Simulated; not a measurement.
## VBiO$_{4}$, first-principles data

VBiO₄:
```
VBiO4
1.0
   -2.58310     2.58310     5.88960
    2.58310    -2.58310     5.88960
    2.58310     2.58310    -5.88960
Bi V O
2 2 8
Direct
  0.75000   0.25000   0.50000
  0.00000   0.00000   0.00000
  0.25000   0.75000   0.50000
  0.50000   0.50000   0.00000
  0.57723   0.96644   0.88750
  0.71644   0.32894   0.88921
  0.07894   0.68973   0.11250
  0.43973   0.82723   0.11079
  0.17277   0.28356   0.61250
  0.03356   0.92106   0.61079
  0.67106   0.56027   0.38750
  0.31027   0.42277   0.38921
```

Space group I4_1/a (No. 88); conventional cell a = 5.1662 Å, b = 5.1662 Å, c = 11.7792 Å, α = 90.00°, β = 90.00°, γ = 90.00°.

Method: plane-wave PAW PBE. Geometry: relaxed at this level of theory. Other levels are named where they apply.

### Cell and energy

- Volume per atom: 13.10 Å³
- Density: 6.84 g/cm³
- Formation energy from the elements (no fitted shifts): -1.94 eV/atom

### Electronic structure

- Band gap: 2.20 eV (indirect)
- Valence-band maximum: off the standard path, at k = (0.042, -0.042, 0.333) in fractions of the reciprocal vectors
- Conduction-band minimum: off the standard path, at k = (0.203, -0.203, 0.286) in fractions of the reciprocal vectors
- Smallest direct gap on the standard path: 2.25 eV
- Electron effective mass: 0.60, 1.2, 5.4 mₑ (principal values)
- Electron effective mass with spin–orbit coupling: 0.64, 1.4, 4.8 mₑ (principal values)
- Hole effective mass: 0.63, 1.6, 4.6 mₑ (principal values)
- Hole effective mass with spin–orbit coupling: 0.63, 1.6, 4.4 mₑ (principal values)
- HSE06 gap on the PBE cell: 3.33 eV
- Gap with spin–orbit coupling: 2.05 eV

### Magnetism

- Magnetic order: non-magnetic (starting moments vanished)

### Mechanics

Bulk modulus (Birch–Murnaghan fit): 120 GPa
Pressure derivative B′: 5.1
Elastic constants (relaxed ions, GPa): C11 = 185, C12 = 117, C13 = 89.5, C33 = 160, C44 = 38.9, C66 = 64.8, C16 = 16.6
Mechanical stability: stable (all eigenvalues of C positive)
Hill bulk and shear moduli: 123 and 41.9 GPa
Young's modulus: 113 GPa
Poisson's ratio: 0.35
Debye temperature from the elastic constants: 351 K

### Dielectric response

- Electronic dielectric constant ε∞ (DFPT): 7.33 (xx = yy), 6.20 (zz)
- Static dielectric constant ε0 (ions relaxed, cell fixed): 70.2 (xx = yy), 108 (zz)
- Born charges (a third of the trace): Bi +5.79, V +4.96, O -2.69 e

### Phonons

Highest zone-centre frequency (without LO–TO term): 98.2 meV
Zone-centre stability: no imaginary mode at Γ

### Charges

* **Bader charges**: Bi +2.04, V +2.18, O -1.06 e

The measured cell (COD 9012062, doi:10.1016/0025-5408(72)90227-9; 566 K, pressure taken as ambient) has 12.94 Å³ per atom; the computed volume differs by 1.2 %, which includes thermal expansion and zero-point motion.

The PBE relaxation kept the symmetry of its start. The workflow began spin-polarised and lost its moments. No Hubbard U is applied. The references are the lowest solids computed at this level, not always the standard phases (solids in place of the gases). Spin–orbit coupling is left out wherever it is not named.

Potentials: the later of the program's two PAW sets.
